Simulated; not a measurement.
Q: Ti (hcp (Mg type), P6_3/mmc) is relaxed with PBEsol in a plane-wave PAW code. What lattice parameters of the conventional cell result?

A: a = 2.902 Å, c = 4.585 Å.

The PBEsol relaxation kept the symmetry of its start; of distortions, only those at the zone centre were tested. No spin polarisation was allowed. Axis ratios of metals converge slowly with the k-mesh, so a and c are less sure than the volume.

Potentials: the earlier of the program's two PAW sets. The files were generated under PBE; for other functionals the program regenerates the frozen cores, and for LDA and PBEsol the local potential too.
